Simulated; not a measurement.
## How the vibrations of HBr change with volume

Computed with DFT LDA, scalar-relativistic, plane waves, PAW. Cutoff 420 eV, 10×10×10 k-points (Γ-centred), fixed occupations. No spin polarisation. Phonons by linear response, acoustic sum rule imposed.

The cell, relaxed at this level:
```cif
data_structure
_symmetry_space_group_name_H-M 'I4/mmm'
_symmetry_Int_Tables_number 139
_cell_length_a 4.8914
_cell_length_b 4.8914
_cell_length_c 3.3320
_cell_angle_alpha 90.000
_cell_angle_beta 90.000
_cell_angle_gamma 90.000
_cell_volume 79.72
loop_
_atom_site_label
_atom_site_type_symbol
_atom_site_symmetry_multiplicity
_atom_site_Wyckoff_symbol
_atom_site_fract_x
_atom_site_fract_y
_atom_site_fract_z
_atom_site_occupancy
H1 H 2 a 0.00000 0.00000 0.00000 1
Br1 Br 2 b 0.00000 0.00000 0.50000 1
```

The crystal is built of chains and no dispersion correction was added, so the binding between them is poorly described, and with it their spacing and whatever depends on it. The run warned that the response to a field isn't converged on this k mesh, and the frequencies, which stand on the same mesh, can be rough too.

Cells at 0.98 and 1.02 times the equilibrium volume were relaxed in shape and atoms as far as symmetry leaves them free; γ = −d ln ν / d ln V, modes matched by rank.

Task: Give the optical frequencies at Γ without the LO field (cm⁻¹) at the three volumes and the mode Grüneisen parameters.

Result:
| 0.98 V | V | 1.02 V | γ | degeneracy |
| --- | --- | --- | --- | --- |
| 1967i | 1970i | 1973i | – | 1 |
| 962i | 960i | 958i | – | 2 |

i marks imaginary modes: the cell is unstable against these displacements at all three volumes, and γ isn't given for them.

Task: What pressures hold the two strained cells, and what bulk modulus follows?

Result: 0.18 GPa at 0.98 V and -0.15 GPa at 1.02 V, so B = −dP/d ln V ≈ 8 GPa.

Task: How does the gap respond?

Result: It is 0.83, 0.91 and 0.98 eV at 0.98, 1 and 1.02 V: dE_g/d ln V = 3.9 eV.

Wall-clock times, where recorded: LDA cell relaxation (2 atoms), 13 s; LDA fixed-volume relaxation (2 runs, 2 atoms), 12 to 13 s each; LDA phonon run (2 runs), 3.2 min each. They ran on one thread of Arm Neoverse V2. Launch command: `dft run input.yaml --threads 1 --pin off --max-ram 3072MiB --backend cpu --events-out ev --progress --plain --runs-dir out`. The times give a sense of scale, and aren't a controlled comparison. The hosts were shared with other jobs. The program was a development build.
